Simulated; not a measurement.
LiNbO$_{3}$:
```
CELL_PARAMETERS angstrom
      2.59485     1.49814     4.67220
     -2.59485     1.49814     4.67220
      0.00000    -2.99628     4.67220
ATOMIC_POSITIONS crystal
  Li 0.71932 0.71932 0.71932
  Li 0.21932 0.21932 0.21932
  Nb 0.00044 0.00044 0.00044
  Nb 0.50044 0.50044 0.50044
  O  0.64282 0.89052 0.27980
  O  0.89052 0.27980 0.64282
  O  0.27980 0.64282 0.89052
  O  0.14282 0.77980 0.39052
  O  0.39052 0.14282 0.77980
  O  0.77980 0.39052 0.14282
```

Relaxed with PBE. Special points in fractions of this cell's reciprocal vectors: Γ (0.000, 0.000, 0.000); T (0.500, 0.500, 0.500); H2 (0.765, 0.235, 0.500); H0 (0.500, -0.235, 0.235); L (0.500, 0.000, 0.000); S0 (0.368, -0.368, 0.000); S2 (0.632, 0.000, 0.368); F (0.500, 0.000, 0.500).

### Question
List the band energies nearest the valence-band maximum at these points for DFT-PBE with PAW potentials.

### Answer
In eV from the valence-band maximum; about four levels below and three above (degenerate sets whole), none deeper than 8.9 eV; points with the same levels are listed once.

```json
[
 {"k": "Γ", "below": "-0.71 -0.71 -0.71 -0.50 -0.01 -0.01", "above": "3.59 3.59 4.05"},
 {"k": "T", "below": "-0.31 -0.31 -0.31 -0.31", "above": "4.56 4.56 4.76 4.76 4.76 4.76"},
 {"k": "H2", "below": "-0.58 -0.58 -0.26 -0.26", "above": "3.86 3.86 4.67 4.67"},
 {"k": "L", "below": "-0.30 -0.30 -0.22 -0.22", "above": "3.84 3.84 4.64 4.64"},
 {"k": "S0", "below": "-0.71 -0.50 -0.39 -0.12", "above": "3.54 4.03 4.61"},
 {"k": "F", "below": "-0.69 -0.67 -0.50 -0.20", "above": "3.67 4.10 4.53"}
]
```

Space group R3c. The cell was relaxed with PBE under the symmetry of its start. No spin polarisation was allowed. Scalar-relativistic: spin–orbit coupling is off unless named, which matters more the heavier the elements.

Potentials: the earlier of the program's two PAW sets.
